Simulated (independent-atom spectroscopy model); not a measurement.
# X-ray reflectivity of AlAs / Al₂O₃

Calculated: specular X-ray reflectivity by Parratt recursion with Névot-Croce roughness and Henke factors; no beam divergence or background; θ is the grazing angle of incidence, not 2θ. Photon energy 6930.3 eV; layers from the top.

```
layer  density (g/cm³)  thickness (nm)  roughness of its top (nm)
 AlAs             3.25            2.44                       0.61
Al₂O₃             3.95       substrate                       0.81
```

```
θ (°)  log₁₀ R
  0.1    -0.01
 0.15    -0.01
  0.2    -0.02
 0.25    -0.02
  0.3    -0.04
 0.35    -0.59
  0.4    -1.19
 0.45    -1.57
  0.5    -1.89
 0.55    -2.16
  0.6    -2.41
 0.65    -2.64
  0.7    -2.86
 0.75    -3.06
  0.8    -3.26
 0.85    -3.43
  0.9    -3.60
 0.95    -3.75
    1    -3.88
 1.05    -3.99
  1.1    -4.09
 1.15    -4.17
  1.2    -4.24
 1.25    -4.31
  1.3    -4.37
 1.35    -4.43
  1.4    -4.49
 1.45    -4.55
  1.5    -4.62
 1.55    -4.68
  1.6    -4.75
 1.65    -4.82
  1.7    -4.90
 1.75    -4.97
  1.8    -5.05
 1.85    -5.14
  1.9    -5.22
 1.95    -5.31
    2    -5.40
 2.05    -5.50
  2.1    -5.59
 2.15    -5.69
  2.2    -5.79
 2.25    -5.90
  2.3    -6.00
 2.35    -6.11
  2.4    -6.22
 2.45    -6.32
  2.5    -6.43
 2.55    -6.54
  2.6    -6.65
 2.65    -6.76
  2.7    -6.86
 2.75    -6.97
  2.8    -7.08
 2.85    -7.18
  2.9    -7.29
 2.95    -7.39
    3    -7.49
 3.05    -7.59
```

The reflectivity stays below one half from 0.35° on. Away from its ends the grid shows no minima deeper than 0.02 in log₁₀ R, and log₁₀ R is -7.6 at 3.05°.
